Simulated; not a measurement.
# How far is this CdGa₂O₃ from the hull?

Method: DFT PBE, scalar-relativistic, plane waves, PAW. Settings: cutoff 420 eV, Γ-centred meshes spaced at most about 0.3 Å⁻¹, and about 0.25 Å⁻¹ or finer for metals (2π included), Gaussian smearing. No spin polarisation.

The zero of energy is the elements' standard structures at the same level (O₂ as a molecule); no fitted shifts are applied.

Temperature and zero-point effects are left out.

The competitors are the elements and 7 reference phases of this chemical system (from databases or known types: Cd3Ga, CdGa, CdGa2O4, CdO, CdO2, Ga2O, Ga2O3), relaxed at the same level; other known phases may be missing.

The candidate was reached from: Zr2CoMo3 type (R-3m).

```cif
data_structure
_symmetry_space_group_name_H-M 'P 1'
_symmetry_Int_Tables_number 1
_cell_length_a 4.4094
_cell_length_b 4.4094
_cell_length_c 4.4094
_cell_angle_alpha 85.216
_cell_angle_beta 85.216
_cell_angle_gamma 85.216
_cell_volume 84.88
loop_
_atom_site_label
_atom_site_type_symbol
_atom_site_fract_x
_atom_site_fract_y
_atom_site_fract_z
_atom_site_occupancy
Cd1 Cd 0.50000 0.50000 0.50000 1
Ga1 Ga 0.82061 0.82061 0.82061 1
Ga2 Ga 0.17939 0.17939 0.17939 1
O1 O 0.50000 0.00000 0.50000 1
O2 O 0.50000 0.50000 0.00000 1
O3 O 0.00000 0.50000 0.50000 1
```

Task: Where does it stand against these competitors?

Result: Not stable. Its formation energy is -0.713 eV/atom. The lowest competing mixture at this composition is this:

```csv
phase,space group,source,share of atoms,ΔE_f (eV/atom)
Cd,-,element,0.1667,-0.0060
Ga2O3,C2/m (No. 12),Materials Project,0.8333,-1.823
```

The lowest database cell of Cd (-0.0060) lies slightly below the reference, hence the non-zero entry.

The mixture lies at -1.520 eV/atom, and the candidate lies 0.81 eV/atom above it. The candidate matches no cell in the subsets of the Crystallography Open Database and the Materials Project at hand. A phase this far over the hull is unlikely to be made.
